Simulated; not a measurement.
Si (Ia-3), relaxed with PBE (plane waves, PAW): a = b = c = 6.660 Å, α = β = γ = 90.00°.

B₀ by P(V) fit (GPa): 84.1

Problem. The same phase is relaxed and computed with PBEsol in the same code. What are the cell and these values now?

Solution. a = 6.6031 Å, b = 6.6031 Å, c = 6.6031 Å, α = 90.00°, β = 90.00°, γ = 90.00°.

B₀ by P(V) fit (GPa): 90.0

Not the usual ambient phase: Si, Ia-3 (Si on 16c). All cells were relaxed under the symmetry of their starts (and spin orders); stability against distortions was not tested throughout.

Potentials: the earlier of the program's two PAW sets. The files were generated under PBE; for other functionals the program regenerates the frozen cores, and for LDA and PBEsol the local potential too.

The program is a plane-wave DFT code.
